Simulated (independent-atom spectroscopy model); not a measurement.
**SmCu₂: ion backscattering**

Material: SmCu₂, density 8.385 g/cm³ (from a DFT-relaxed cell). Simulated ion backscattering from a thin film (Rutherford cross sections with L'Ecuyer screening, mean atomic weights, no energy loss or resonances); ideal resolution, and atoms about as light as the ion give no peak.

Conditions: 1 MeV ⁴He ions, scattering angle 170°.

| energy (keV) | assignment | relative intensity | kinematic factor | cross section (b/sr) |
| --- | --- | --- | --- | --- |
| 779 | Cu | 44.2 | 0.7785 | 4.35 |
| 900 | Sm | 100.0 | 0.8997 | 19.7 |
